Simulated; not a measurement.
W2CO2:
```yaml
crystal:
  lattice:
    - [2.85847, 0.00000, 0.00000]
    - [-1.42924, 2.47551, 0.00000]
    - [0.00000, 0.00000, 37.00000]
  atoms:
    - { symbol: O, position: [0.00000, 0.00000, 0.42942] }
    - { symbol: W, position: [0.66667, 0.33333, 0.46231] }
    - { symbol: C, position: [0.00000, 0.00000, 0.50000] }
    - { symbol: W, position: [0.33333, 0.66667, 0.53769] }
    - { symbol: O, position: [0.00000, 0.00000, 0.57058] }
```
The layer is periodic in x and y and isolated along z.

Relaxed with r²SCAN+D4.

Q: All from the unnamed program at the r²SCAN+D4 level (PAW), unless another level is named. Give the electronic character.

A: metallic.

Q: Predict the gap with spin–orbit coupling.

A: about 0.24 eV on the mesh and path.

Q: Give the work function.

A: 7.09 eV.

Space group P-3m1 (M2XT2 MXene (hcp sites)-type). The layer was typed in or built on a layer type; whether it exists free-standing was not checked. Symmetry was held in the r²SCAN+D4 relaxation; whether a distortion lowers the energy is not shown. The run is not spin-polarised. No Hubbard U is applied. A small band overlap can be real or an error of a semilocal functional. Spin–orbit coupling is left out wherever it is not named.

Potentials: the later of the program's two PAW sets.
